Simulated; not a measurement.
Input file for the program:

Input:
```yaml
crystal:
  lattice:
    - [3.0674511875, 0.0, 0.0]
    - [-1.5337255937, 2.6564906532, 0.0]
    - [0.0, 0.0, 3.4470132245]
  atoms:
    - { symbol: W, position: [0.0, 0.0, 0.0] }
    - { symbol: S, position: [0.3333333333, 0.6666666667, 0.5] }
kpoints:
  mp_grid: { grid: [15, 15, 12] }
basis: { xc_grid: 2 }
hamiltonian:
  xc: pbesol
  pseudopotentials: { paw: { folder: ./paw }, kind: paw }
scf:
  occupations: { method: gaussian, width: 0.05 }
relax:
  f_tol: 0.002
  max_steps: 60
  cell: { stress_tol: 0.015 }
output: { eigenvalues: true }
```

Output (shortened):

```
Pseudopotential: W, paw, valence charge 14
Pseudopotential: S, paw, valence charge 6
Functional definition: PBEsol
Crystal: 2 atoms, lattice volume = 28.089 Å³
Basis set: ecut = 420 eV, 563 PW (Γ), exchange–correlation on 48×48×48 points (8 copies of the dense FFT grid, shifted against one another)
Bands: 14, of which v1, the nominal top of the filled ones, is band 10 counted from 1 (9 counted from 0)
Symmetry: 12 space group operations
Space group: P-6m2 (ITA 187), of the structure as read, at distance tolerance 3.0e-5 Å
k-points: 189 of 2700 (time reversal used)
SCF 1 converged in 6 iterations: F = -11142.467764 eV  dr2 = 9.74e-9
relax step   1: F+E_penalty+E_count = -11142.46776391 eV  Δ(F+E_penalty+E_count) = +0.000e0 eV  max|allowed force component| = 7.401e-17 eV/Å  Δτ_max = 0.0000 Å  P = +0.010 GPa  Ω = 28.089 Å³  (6 SCF iters, dr2 threshold 1.00e-7 eV, accepted)
Crystal: 2 atoms, lattice volume = 28.181 Å³
SCF 2 converged in 6 iterations: F = -11142.468310 eV  dr2 = 2.65e-12
relax step   2: F+E_penalty+E_count = -11142.46830989 eV  Δ(F+E_penalty+E_count) = -5.460e-4 eV  max|allowed force component| = 8.327e-17 eV/Å  Δτ_max = 0.0000 Å  P = -0.610 GPa  Ω = 28.181 Å³  energy of the carried Pulay correction = -4.758e-5 eV  (6 SCF …
Crystal: 2 atoms, lattice volume = 27.981 Å³
SCF 3 converged in 6 iterations: F = -11142.467933 eV  dr2 = 5.29e-12
relax step   3: F+E_penalty+E_count = -11142.46793334 eV  Δ(F+E_penalty+E_count) = +3.765e-4 eV  max|allowed force component| = 5.551e-17 eV/Å  Δτ_max = 0.0000 Å  P = +1.234 GPa  Ω = 27.981 Å³  energy of the carried Pulay correction = +5.718e-5 eV  (6 SCF …
Crystal: 2 atoms, lattice volume = 28.114 Å³
SCF 4 converged in 7 iterations: F = -11142.468482 eV  dr2 = 2.32e-14
relax step   4: F+E_penalty+E_count = -11142.46848188 eV  Δ(F+E_penalty+E_count) = -1.720e-4 eV  max|allowed force component| = 1.203e-16 eV/Å  Δτ_max = 0.0000 Å  P = -0.012 GPa  Ω = 28.114 Å³  energy of the carried Pulay correction = -1.260e-5 eV  (7 SCF iters, accepted)
Crystal: 2 atoms, lattice volume = 28.112 Å³
SCF 5 converged in 8 iterations: F = -11142.468484 eV  dr2 = 2.32e-17
relax step   5: F+E_penalty+E_count = -11142.46848356 eV  Δ(F+E_penalty+E_count) = -1.679e-6 eV  max|allowed force component| = 5.551e-17 eV/Å  Δτ_max = 0.0000 Å  P = +0.001 GPa  Ω = 28.112 Å³  energy of the carried Pulay correction = -1.149e-5 eV  (8 SCF …
Crystal: 2 atoms, lattice volume = 28.112 Å³
SCF 6 converged in 9 iterations: F = -11142.468502 eV  dr2 = 4.29e-18
relax step   6: F+E_penalty+E_count = -11142.46850234 eV  Δ(F+E_penalty+E_count) = -1.878e-5 eV  max|allowed force component| = 8.327e-17 eV/Å  Δτ_max = 0.0000 Å  P = +0.002 GPa  Ω = 28.112 Å³  stress off target by 5.61e-3 GPa  SCF on the basis re-selected at …
SCF converged after 9 iterations
Stability not checked: this state was not tested for a lower state beside it, because too few of the mixer's solves of this state at the end of the SCF gave a …
Free energy (F): -11142.468502 eV
Harris-Foulkes:  -11142.468502 eV  (|F-HF|=1.82e-12)
Internal energy: -11142.465995 eV  (E = F + TS)
E sigma→0 (E₀):  -11142.467248 eV
Entropy (-TS):   -0.002508 eV (-1.254 meV/atom)
Fermi energy:    19.414864 eV
--- Per-component energies (eV) ---
  E_band       = -75.609174
  E_kinetic    = 535.857902
  E_local      = -732.414581  (includes V_loc(G=0)·N_el)
  E_nonlocal   = 11.652000
  E_hartree    = 300.210630
  E_xc         = -356.452920
  E_vxc        = -317.209709  (∫ρ·V_xc dr)
  E_paw        = -9043.610168  (= ΣΔE_a)
  E_vpaw       = -173.916202  (= ΣTr[D̂ρ^β])
  E_aug_tail   = 0.000156  (compensation charges beyond the density's cutoff)
  E_ewald      = -1857.992821
  E_core_change = 0.283807  (= ΣΔE_core)
  E_smearing   = -0.002508  (= −TS)
  E_closure    = 0.000000  (closes the sum)
  Σ components = -11142.468502   (vs F -11142.468502, Δ=0.00e0)
--- Forces (eV/Å), atoms counted from 1 ---
  atom   1  W      0.00000000     0.00000000     0.00000000
  atom   2  S      0.00000000     0.00000000     0.00000000
  max |Σ_I F_I| component: 2.78e-16 eV/Å
--- Stress (GPa, compression-positive) ---
        0.005607       0.000000       0.000000
        0.000000       0.005607       0.000000
        0.000000       0.000000      -0.003990
  P = ⅓ Tr σ = 0.0024 GPa (0.024 kbar)
--- Band table (eV; the first three rows and the last of 189) ---
  k-point 0: bands = ["-55.2641", "-19.6786", "-19.2781", "-19.2781", "1.5497", "13.8674", "14.4046", "15.0247", "15.0247", "19.6430", "19.6430", "21.1655", "21.1655", "22.0569"]
  k-point 1: bands = ["-55.2639", "-19.6889", "-19.2774", "-19.2774", "1.6415", "13.0393", "15.0677", "15.0677", "15.1171", "19.2444", "19.2444", "21.4680", "21.4680", "22.2721"]
  k-point 2: bands = ["-55.2633", "-19.7167", "-19.2755", "-19.2755", "1.9058", "11.9160", "15.1882", "15.1882", "15.9637", "18.5693", "18.5693", "21.7600", "21.7600", "22.8197"]
  k-point 188: bands = ["-55.2308", "-19.7167", "-19.6005", "-19.5713", "4.3813", "10.5637", "11.8088", "13.1433", "17.1054", "20.1286", "21.6357", "21.6942", "23.2804", "24.0824"]
--- Relaxed structure (5 steps of the walk, 4 accepted, 1 SCFs on fresh bases) ---
  F+E_penalty+E_count = -11142.46850234 eV   max|allowed force component| = 8.327e-17 eV/Å   (the final SCF, on the basis selected at the relaxed cell)
  cell:  # Å, volume = 28.1120 Å³
    - [3.0786933885371033, -2.8973455681123027e-11, 0.0]
    - [-1.5393466942434602, 2.6662266849508134, 0.0]
    - [0.0, 0.0, 3.4247391709469923]
  atoms:
    - { symbol: W, position: [0.0, -3.700743415524895e-17, 0.0] }
    - { symbol: S, position: [0.3333333333333334, 0.6666666666666669, 0.5000000000000001] }
```

Cost: very roughly 100 core-seconds on shared cores.

The start of the workflow was typed in or built on a structure type; neither database checked (COD, Materials Project) lists it. Whether it is the stable phase at ambient conditions was not checked. The PBEsol relaxation kept the symmetry of its start; its stability against distortions is not shown here. The run is not spin-polarised. Spin–orbit coupling is left out wherever it is not named.

Potentials: the earlier of the program's two PAW sets. The files were generated under PBE; for other functionals the program regenerates the frozen cores, and for LDA and PBEsol the local potential too.

The program is a plane-wave DFT code.
